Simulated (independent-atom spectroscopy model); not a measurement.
Calculated for a thin film: kinematic factor at the mean atomic weight, Rutherford cross section in the laboratory frame with L'Ecuyer screening, area = atoms × cross section. Energy loss, isotope splitting and nuclear resonances are left out, resolution is ideal, and atoms about as light as the ion give no peak. Conditions: 2 MeV ⁴He ions, scattering angle 150°.

**Question.** Every element of the compound shows at least one peak. Which elements are present, and in what ratio?

| energy (keV) | relative intensity |
| --- | --- |
| 467 | 3.4 |
| 1500 | 100.0 |

In this model the signal per atom, relative to the largest, is 0.0340 for the peak at 467, 1.00 for the peak at 1500.

**Answer.** CrB. Assignments: 467 B, 1500 Cr. Intensity over signal per atom gives B 3.4/0.0340 ≈ 100, Cr 100.0/1.00 ≈ 100, in the ratio 1 : 1.
